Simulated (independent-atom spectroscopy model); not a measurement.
Ion backscattering of Y₂Cu₅Ni₅

Material: Y₂Cu₅Ni₅, density 7.927 g/cm³ (from a DFT-relaxed cell). Simulated ion backscattering from a thin film (Rutherford cross sections with L'Ecuyer screening, mean atomic weights, no energy loss or resonances); ideal resolution, and atoms about as light as the ion give no peak.

Input settings:

```yaml
task: "rbs"
elements: ["Y", "Cu", "Ni"]
counts: [2, 5, 5]
density: 7.927   # g/cm^3
ion: "He"
ion_energy: 2.0   # MeV
scattering_angle: 170   # deg
```

Conditions: 2 MeV ⁴He ions, scattering angle 170°.

| energy (keV) | assignment | relative intensity | kinematic factor | cross section (b/sr) |
| --- | --- | --- | --- | --- |
| 1525 | Ni | 93.1 | 0.7625 | 1.02 |
| 1557 | Cu | 100.0 | 0.7785 | 1.09 |
| 1672 | Y | 72.5 | 0.8362 | 1.98 |
